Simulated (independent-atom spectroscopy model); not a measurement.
**X-ray reflectivity of TiO₂ / Si**

Simulated: specular X-ray reflectivity by Parratt recursion with Névot-Croce roughness and Henke factors; no beam divergence or background; θ is the grazing angle of incidence, not 2θ. Photon energy 17479.3 eV; layers from the top.

```
layer  density (g/cm³)  thickness (nm)  roughness of its top (nm)
 TiO₂             3.82            6.36                       0.46
   Si             2.33       substrate                       0.67
```

```csv
θ (°),log₁₀ R
0.1,-0.02
0.15,-0.93
0.2,-1.50
0.25,-2.11
0.3,-2.82
0.35,-3.34
0.4,-3.35
0.45,-3.37
0.5,-3.54
0.55,-3.85
0.6,-4.27
0.65,-4.60
0.7,-4.66
0.75,-4.68
0.8,-4.79
0.85,-5.01
0.9,-5.31
0.95,-5.58
1,-5.73
1.05,-5.81
1.1,-5.92
1.15,-6.11
1.2,-6.34
1.25,-6.57
1.3,-6.75
1.35,-6.90
1.4,-7.05
1.45,-7.23
1.5,-7.44
1.55,-7.65
1.6,-7.85
1.65,-8.04
1.7,-8.22
1.75,-8.42
1.8,-8.63
1.85,-8.84
```

The reflectivity stays below one half from 0.15° on. Away from its ends the grid shows no minima deeper than 0.02 in log₁₀ R, and log₁₀ R is -8.8 at 1.85°.
